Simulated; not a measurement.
The relaxed structure here is a generated cell of TaN: the first start was made by placing the elements on the sites of a structure type, and the end was not matched to a known phase here, so it may be hypothetical. Known forms of TaN include space group No. 225.

The end point of a relaxation of TaN. Space group Pnma (No. 62). The numbers are results of r2SCAN (plane waves to 500 eV, PAW, scalar-relativistic), not measurements.

```cif
data_N4Ta4
_chemical_formula_sum 'N4 Ta4'
_space_group_name_H-M_alt 'P 1'
_space_group_IT_number 1
_cell_length_a 6.99756
_cell_length_b 3.30687
_cell_length_c 4.58586
_cell_angle_alpha 90.000
_cell_angle_beta 90.000
_cell_angle_gamma 90.000
loop_
_space_group_symop_operation_xyz
  'x, y, z'
loop_
_atom_site_label
_atom_site_type_symbol
_atom_site_fract_x
_atom_site_fract_y
_atom_site_fract_z
_atom_site_occupancy
N1 N 0.84215 0.25000 0.00839 1
N2 N 0.34215 0.25000 0.49161 1
N3 N 0.15785 0.75000 0.99161 1
N4 N 0.65785 0.75000 0.50839 1
Ta1 Ta 0.10742 0.25000 0.74247 1
Ta2 Ta 0.60742 0.25000 0.75753 1
Ta3 Ta 0.89258 0.75000 0.25753 1
Ta4 Ta 0.39258 0.75000 0.24247 1
```

For TaN, the volume per atom is 13.26 Å³. The band gap is zero (metallic). The density of states at the Fermi level comes out as about 0.40 states/eV/atom (0.05 eV Fermi–Dirac broadening, 7×14×10 k-mesh) and the shortest distances comes out as N–Ta 2.01 Å; N–N 2.76 Å; Ta–Ta 3.15 Å. The k-mesh is 7×14×10.

Band energies at high-symmetry points (eV from the Fermi level; labels of this space group; no spin-orbit coupling), from −5 eV up to 1.9 eV:

```
point                                                                       energies
-----  -----------------------------------------------------------------------------
Γ                         -4.89 -4.09 -2.47 -2.02 0.20 0.37 0.44 0.78 1.45 1.80 1.85
X      -5.00 -5.00 -4.30 -4.30 -1.97 -1.97 -0.11 -0.11 0.84 0.84 1.17 1.17 1.56 1.56
S                -4.48 -4.48 -4.48 -4.48 -1.09 -1.09 -1.09 -1.09 0.63 0.63 0.63 0.63
Y              -4.51 -4.51 -4.21 -4.21 -1.28 -1.28 -0.94 -0.94 -0.39 -0.39 1.57 1.57
Z                                        -3.98 -3.98 -1.64 -1.64 0.42 0.42 1.31 1.31
U                                      -4.06 -4.06 -1.47 -1.47 -0.16 -0.16 1.28 1.28
R                -4.72 -4.72 -4.72 -4.72 -1.65 -1.65 -1.65 -1.65 1.51 1.51 1.51 1.51
T                -4.16 -4.16 -3.98 -3.98 -1.79 -1.79 -1.14 -1.14 0.95 0.95 1.59 1.59
```

No spin polarisation in the result.

The run could not lose the symmetry of its start: the end is stationary, and may be a saddle point rather than a minimum.
